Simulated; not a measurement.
TePb, in the lowest of the structures calculated here: Fm-3m (No. 225), cF8, rock salt type; a = b = c = 6.442 Å, α = β = γ = 90.00°; Te 4a (0.000, 0.000, 0.000); Pb 4b (0.500, 0.500, 0.500). Method: PBEsol (plane waves to 420 eV, PAW, scalar-relativistic). Element references, the lowest calculated here: Te (P3₁21), Pb (Fm-3m).

Total energies (eV/atom, σ → 0; comparable only within this code, potentials and settings):

```csv
phase,E (eV/atom)
TePb (Fm-3m),-9328.595
Te (P3₁21),-6901.513
Pb (Fm-3m),-11754.947
```

Q: What is the formation energy of this Fm-3m form of TePb from the elements?

A: E_f = -9328.595 − [1 × (-6901.513) + 1 × (-11754.947)] / 2 = -0.37 eV/atom (-0.7 eV per formula unit).

Static energies, no anion corrections, no zero-point energy. Values are rounded to 0.01 eV/atom. Spin-orbit coupling is missing from these energies, which matters for elements this heavy. The compounds carry no spin polarisation.
